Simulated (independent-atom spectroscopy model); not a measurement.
Simulated ion backscattering from a thin film (Rutherford cross sections with L'Ecuyer screening, mean atomic weights, no energy loss or resonances); ideal resolution, and atoms about as light as the ion give no peak. Conditions: 2 MeV ⁴He ions, scattering angle 150°.

Task: Which composition gives this spectrum?

```csv
energy (keV),relative intensity
770,5.5
1170,6.1
1794,100.0
```

In this model the signal per atom, relative to the largest, is 0.0184 for the peak at 770, 0.0609 for the peak at 1170, 1.00 for the peak at 1794.

A. Ba₃SiO
B. Ba₂SiO₄
C. BaSi₄O₉
D. BaSiO₃

Result: D. Assignments: 770 O, 1170 Si, 1794 Ba. Intensity over signal per atom gives O 5.5/0.0184 ≈ 300, Si 6.1/0.0609 ≈ 100, Ba 100.0/1.00 ≈ 100, in the ratio 3 : 1 : 1.
